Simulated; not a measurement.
**A decomposition energy, worked out: Zn3BH4**

Level of theory: DFT PBE, scalar-relativistic, plane waves, PAW. All cells share a 420 eV cutoff and Γ-centred k meshes spaced at most about 0.3 Å⁻¹ (about 0.25 or finer for metals, 2π included). No spin polarisation.

Formation energies are uncorrected and refer to the elements' standard structures at the same level (H₂ as a molecule).

Temperature and zero-point effects are left out. With hydrogen, zero-point motion can shift formation energies by some tens of meV/atom.

A trial structure of Zn3BH4 (reached from: MgZn3S4 type (P-43m); relaxed: space group P-43m (No. 215), a = 4.585 Å) has a formation energy of 0.385 eV/atom. At its composition the lowest mixture among the elements and 3 reference phases computed alike (known compounds that weren't computed, and may change it: B3H4, B3H5) consists of these:

```
          phase             source  ΔE_f (eV/atom)
     Zn (solid)            element          -0.004
ZnB2H8 (I4_122)  Materials Project          -0.047
```

The lowest database cell of Zn (-0.004) lies slightly below the reference, hence the non-zero entry.

Problem. Write the balanced decomposition and find its energy per atom, per formula unit and per mole of formula units.

Solution. Balancing Zn, B and H gives 2 Zn3BH4 → 5 Zn + ZnB2H8. The left side holds 16 atoms, and the products take 5/16 (Zn) and 11/16 (ZnB2H8) of them. The mixture therefore lies at 5/16 × (-0.004) + 11/16 × (-0.047) = -0.034 eV/atom. The reaction energy is -0.034 − (0.385) = -0.419 eV/atom. Times 8 atoms that is -3.352 eV per Zn3BH4, and times 96.485 it is -323 kJ per mole of Zn3BH4. Decomposition is downhill, so the trial structure is unstable against this mixture.
